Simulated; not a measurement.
Here is the system:

FeBiO3:
```yaml
crystal:
  lattice:
    - [2.78768, 1.60947, 4.66583]
    - [-2.78768, 1.60947, 4.66583]
    - [0.00000, -3.21893, 4.66583]
  atoms:
    - { symbol: Fe, position: [0.02111, 0.02111, 0.02111] }
    - { symbol: Fe, position: [0.52111, 0.52111, 0.52111] }
    - { symbol: Bi, position: [0.73844, 0.73844, 0.73844] }
    - { symbol: Bi, position: [0.23844, 0.23844, 0.23844] }
    - { symbol: O, position: [0.30971, 0.78357, 0.78357] }
    - { symbol: O, position: [0.78357, 0.78357, 0.30971] }
    - { symbol: O, position: [0.78357, 0.30971, 0.78357] }
    - { symbol: O, position: [0.80971, 0.28357, 0.28357] }
    - { symbol: O, position: [0.28357, 0.28357, 0.80971] }
    - { symbol: O, position: [0.28357, 0.80971, 0.28357] }
```
The run is spin-polarised.

This is the PBEsol-relaxed structure.

Q: All from PBEsol in a plane-wave PAW code, unless another level is named. Estimate the magnetic order.

A: antiferromagnetic.

Q: Next, the electronic dielectric constant ε∞ (DFPT)?

A: 13.0 (xx = yy), 10.5 (zz).

Space group R3m. The first step of the workflow began from a Materials Project structure, measured or hypothetical; the Crystallography Open Database copy checked does not list it. It is not the phase usual at ambient conditions (space group No. 161). The PBEsol relaxation kept the symmetry of its start, as lowered by the spin order. At this level the phase is dynamically unstable (imaginary phonons). Magnetic state: antiferromagnetic, chosen from 5 collinear starts compared on coarse meshes (ties went to the first, and starts can fall back to one state), not a proven ground state. No Hubbard U is applied. Scalar-relativistic: spin–orbit coupling is off unless named, which matters more the heavier the elements.

Potentials: the earlier of the program's two PAW sets. The files were generated under PBE; for other functionals the program regenerates the frozen cores, and for LDA and PBEsol the local potential too.
